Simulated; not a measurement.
BaTiO$_{3}$ (cubic perovskite, space group No. 221) at seven volumes, plane-wave PAW LDA, scaled uniformly. One row is withheld.

```csv
V (Å³/atom),P (GPa)
11.091,?
11.456,13.87
11.822,6.36
12.187,-0.01
12.553,-5.41
12.919,-10.00
13.284,-13.89
```

Fit the shown pressures and predict the withheld one.

P = (3/2)B₀(x^(7/2) − x^(5/2))[1 + (3/4)(B′ − 4)(x − 1)] with x = (V₀/V)^(2/3). Least squares on the six rows gives V₀ = 12.187 Å³/atom, B₀ = 195 GPa, B′ = 4.47. At V = 11.091, x = 1.0648 and P = 22.70 GPa. The run itself gave 22.72 GPa.

Space group Pm-3m (cubic perovskite). This is a known high-temperature phase of the composition, computed here at zero pressure and temperature. The LDA relaxation kept the symmetry of its start. At this level the phase is dynamically unstable (imaginary phonons). The run is not spin-polarised. Scalar-relativistic: spin–orbit coupling is off unless named, which matters more the heavier the elements.

Potentials: the earlier of the program's two PAW sets. The files were generated under PBE; for other functionals the program regenerates the frozen cores, and for LDA and PBEsol the local potential too.
